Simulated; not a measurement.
Bi₂Te₃:
```xyz
5
Lattice="2.1935 1.2664 10.0936 -2.1935 1.2664 10.0936 0.0000 -2.5328 10.0936" Properties=species:S:1:pos:R:3 pbc="T T T"
Bi     0.0000     0.0000    18.1638
Bi     0.0000     0.0000    12.1171
Te     0.0000     0.0000    23.9433
Te     0.0000     0.0000     6.3376
Te     0.0000     0.0000     0.0000
```

PBE+D3(BJ) (plane waves, PAW) gives a gap of 0.26 eV without spin–orbit coupling, maximum at Γ, minimum at Γ.

Task: What happens when spin–orbit coupling is switched on?

Result: The bands invert at Γ and the band edges move away from it. The gap on a 6×6×6 k-mesh is about 0.15 eV. This is an upper bound, since the true edges can lie between the mesh points.

Space group R-3m. Symmetry was held in the PBE+D3(BJ) relaxation.

Potentials: the later of the program's two PAW sets.
